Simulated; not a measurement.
## Equation of state of Mn2Ge under PBEsol

It takes space group F-43m (No. 216, cubic). Conventional cell: a = 5.462 Å, b = 5.462 Å, c = 5.462 Å, α = 90.00°, β = 90.00°, γ = 90.00°. Around Ge (site symmetry -43m) lie 4 Mn at 2.37 Å. Mn (site symmetry -43m) is surrounded by 4 Mn at 2.37 Å. Mn (site symmetry -43m) is surrounded by 4 Ge at 2.37 Å and 4 Mn at 2.37 Å.

The cell comes from a database or a generator and needn't be the stable form of this composition.

The cell was scaled at fixed shape and fractions and run with an electronic-structure code, built-in PAW, cutoff 420 eV; PBEsol, k mesh 8 × 8 × 8 on the cell of 3 atoms, fermi-dirac occupations of 0.05 eV, collinear spin, ferromagnetic start, no spin-orbit coupling. The potentials were made for PBE. Energies are those that the program minimises, any entropy of the smearing included. For a metal such a mesh isn't converged to the digits shown. The magnetic state is the one that the start led to, which needn't be the lowest.

```tsv
V (Å³/atom)	energy over the lowest row (meV/atom)
12.7639	20.272
13.0354	8.525
13.3070	2.033
13.5786	0.000
13.8501	?
14.1217	7.068
14.3933	15.080
```

Problem. Fit the third-order Birch-Murnaghan form, give V0, B0 and B′, and predict the energy left open.

Solution. With y = (V0/V)^(2/3), E = E0 + (9 V0 B0/16) [(y - 1)³ B′ + (y - 1)² (6 - 4y)]. Least squares through the rows shown give V0 = 13.5766 Å³/atom, E0 = 0.013 meV, B0 = 114.1 GPa (1 eV/Å³ = 160.218 GPa) and B′ = 6.64, with a largest miss of 0.014 meV. At V = 13.8501 the form with these constants gives 1.878 meV; the run gave 1.877 meV an atom.

Run time: a run of the PBEsol equation of state behind this (3 atoms in its input) took 90 s on one thread of Intel Xeon at 2.3 GHz. The host was shared with other jobs. The program was a development build.
